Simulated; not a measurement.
AlRu (CsCl type), relaxed with LDA (plane waves, PAW): a = b = c = 2.954 Å, α = β = γ = 90.00°.

* **ΔH_f (eV/atom)**: -0.65
* **B₀ by P(V) fit (GPa)**: 231
* **K_Hill (GPa)**: 232
* **G_Hill (GPa)**: 120
* **highest Γ mode, no LO–TO term (cm⁻¹)**: 325
* **Θ_D (K)**: 539

Task: The same phase is relaxed and computed with PBEsol in the same code. What are the cell and these values now?

Result: a = b = c = 2.976 Å, α = β = γ = 90.00°.

* **ΔH_f (eV/atom)**: -0.63
* **B₀ by P(V) fit (GPa)**: 219
* **K_Hill (GPa)**: 219
* **G_Hill (GPa)**: 116
* **highest Γ mode, no LO–TO term (cm⁻¹)**: 321
* **Θ_D (K)**: 531

All cells were relaxed under the symmetry of their starts (and spin orders); stability against distortions was not tested throughout. Rows with no word on spin ran without spin polarisation. Spin–orbit coupling is left out wherever it is not named.

Potentials: the earlier of the program's two PAW sets. The files were generated under PBE; for other functionals the program regenerates the frozen cores, and for LDA and PBEsol the local potential too.

The program is a plane-wave DFT code.

Formation energies count from the lowest solids of the elements computed at the same level, not from gases.
